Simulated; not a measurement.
Input:

SnO2:
```cif
data_O4Sn2
_chemical_formula_sum 'Sn2 O4'
_space_group_name_H-M_alt 'P42/mnm'
_space_group_IT_number 136
_space_group_name_Hall '-P 4n 2n'
_cell_length_a 4.76949
_cell_length_b 4.76949
_cell_length_c 3.21172
_cell_angle_alpha 90.000
_cell_angle_beta 90.000
_cell_angle_gamma 90.000
loop_
_atom_site_label
_atom_site_type_symbol
_atom_site_symmetry_multiplicity
_atom_site_Wyckoff_symbol
_atom_site_fract_x
_atom_site_fract_y
_atom_site_fract_z
_atom_site_occupancy
Sn1 Sn 2 a 0.00000 0.00000 0.00000 1
O1 O 4 f 0.30627 0.30627 0.00000 1
```

This is the PBEsol-relaxed structure.

Q: All from the unnamed program at the PBEsol level (PAW), unless another level is named. Predict the Born charges (a third of the trace).

A: Sn +4.28, O -2.14 e.

Q: And the electronic dielectric constant ε∞ (DFPT)?

A: 4.59 (xx = yy), 4.90 (zz).

Space group P4_2/mnm (rutile). Symmetry was held in the PBEsol relaxation. Spin–orbit coupling is left out wherever it is not named.

Potentials: the later of the program's two PAW sets.
